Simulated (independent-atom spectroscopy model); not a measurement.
**Data sheet for CsSnI₃ from an independent-atom model**

Density 4.394 g/cm³ (from a cell in the Crystallography Open Database); formula mass 632 g/mol; mass fractions Cs 21.0 %, Sn 18.8 %, I 60.2 %.

**Photon attenuation.** Computed as the mass-weighted sum of elemental attenuation coefficients from the Elam tables.

```tsv
hν (keV)	μ/ρ (cm²/g)	half-value layer (mm)	photo (%)	coherent (%)	incoherent (%)
17.48	36.27	0.0435	95.5	4.3	0.2
30	14.89	0.106	94.3	5.0	0.7
59.54	7.686	0.205	95.2	3.4	1.4
68	5.385	0.293	94.1	3.9	2.1
80	3.489	0.452	92.3	4.5	3.2
100	1.931	0.817	88.8	5.5	5.7
140.5	0.8127	1.94	79.9	7.2	12.9
483	0.09999	15.8	21.5	5.7	72.7
661.7	0.07701	20.5	13.0	4.0	82.9
710	0.07317	21.6	11.7	3.7	84.6
```

**Photoelectron survey.** Simulated without chemical shifts from Dirac-Slater cross sections, dipole angular factors and TPP-2M paths; analyser transmission is flat. The TPP-2M gap parameter is set to 0, which shortens the paths if the solid is an insulator. At this photon energy non-dipole terms are ignored and TPP-2M is extrapolated. Listed are full shells bound by more than 14 eV, with kinetic energy above 150 eV and area above 1 % of the strongest (a doublet is listed only if both partners pass the cuts on binding and kinetic energy, and then whole if its stronger partner passes 1 %); Auger lines and the 2s levels of N, O and F are left out, and shallow levels are bands in real solids.

Conditions: photon energy 5414.7 eV, 54.7° between source and analyser.

| binding energy (eV) | assignment | relative intensity |
| --- | --- | --- |
| 48.9 | I 4d5/2 | 4.3 |
| 50.6 | I 4d3/2 | 3.1 |
| 77.5 | Cs 4d5/2 | 2.0 |
| 79.8 | Cs 4d3/2 | 1.4 |
| 83.6 | Sn 4p | 4.5 |
| 123.0 | I 4p | 18.0 |
| 137.1 | Sn 4s | 2.0 |
| 161.3 | Cs 4p3/2 | 4.6 |
| 172.4 | Cs 4p1/2 | 2.6 |
| 186.0 | I 4s | 7.3 |
| 232.3 | Cs 4s | 2.8 |
| 484.9 | Sn 3d5/2 | 5.9 |
| 493.2 | Sn 3d3/2 | 4.2 |
| 619.3 | I 3d5/2 | 25.4 |
| 630.8 | I 3d3/2 | 18.2 |
| 714.6 | Sn 3p3/2 | 14.6 |
| 726.6 | Cs 3d5/2 | 10.5 |
| 740.5 | Cs 3d3/2 | 7.5 |
| 756.5 | Sn 3p1/2 | 8.1 |
| 875.0 | I 3p3/2 | 53.3 |
| 884.7 | Sn 3s | 8.4 |
| 931.0 | I 3p1/2 | 29.3 |
| 1003.0 | Cs 3p3/2 | 20.0 |
| 1071.0 | Cs 3p1/2 | 10.9 |
| 1072.0 | I 3s | 28.2 |
| 1211.0 | Cs 3s | 10.0 |
| 3929.0 | Sn 2p3/2 | 40.8 |
| 4156.0 | Sn 2p1/2 | 20.0 |
| 4465.0 | Sn 2s | 10.8 |
| 4557.0 | I 2p3/2 | 100.0 |
| 4852.0 | I 2p1/2 | 40.7 |
| 5188.0 | I 2s | 12.9 |

**X-ray fluorescence.** Simulated primary fluorescence of a thick homogeneous sample (Sherman equation, xraylib cascade cross sections); no secondary enhancement or detector response. Only a fixed set of main lines is modelled (Kα, Kβ; from Sc Lℓ, Lη, Lα, Lβ1-4,6,15, Lγ1-3; from Gd Mα and Mβ, which are rough), and Siegbahn partners within 80 eV are merged at their weighted mean. Lines under 1 keV or 0.3 % are left out.

Conditions: 20.216 keV photons, incidence 45°, take-off 45° from the surface.

| energy (keV) | assignment | relative intensity | depth (μm) |
| --- | --- | --- | --- |
| 3.045 | Sn Lℓ | 0.63 | 2.2 |
| 3.443 | Sn Lα1,2 | 22.7 | 2.9 |
| 3.485 | I Lℓ | 3.7 | 3.0 |
| 3.663 | Sn Lβ1 | 12.2 | 3.4 |
| 3.734 | Sn Lβ3,4 | 11.8 | 3.6 |
| 3.780 | I Lη | 1.9 | 3.7 |
| 3.795 | Cs Lℓ | 2.0 | 3.7 |
| 3.905 | Sn Lβ2,15 | 3.6 | 4.0 |
| 3.936 | I Lα1,2 | 100.0 | 3.1 |
| 4.132 | Sn Lγ1 | 1.5 | 3.5 |
| 4.142 | Cs Lη | 0.82 | 3.5 |
| 4.221 | I Lβ1 | 60.7 | 3.2 |
| 4.285 | Cs Lα1,2 | 47.8 | 3.4 |
| 4.292 | I Lβ3,4 | 46.9 | 3.4 |
| 4.371 | I Lβ6 | 0.91 | 3.5 |
| 4.376 | Sn Lγ2,3 | 2.3 | 3.5 |
| 4.508 | I Lβ2,15 | 15.9 | 3.6 |
| 4.620 | Cs Lβ1 | 18.8 | 2.2 |
| 4.690 | Cs Lβ3,4 | 13.0 | 2.3 |
| 4.803 | I Lγ1 | 6.5 | 2.4 |
| 4.935 | Cs Lβ2,15 | 4.6 | 2.1 |
| 5.065 | I Lγ2,3 | 6.0 | 2.0 |
| 5.281 | Cs Lγ1 | 2.6 | 2.0 |
| 5.549 | Cs Lγ2,3 | 2.7 | 2.2 |

The depth is the 1/e sampling depth of each line in this geometry.
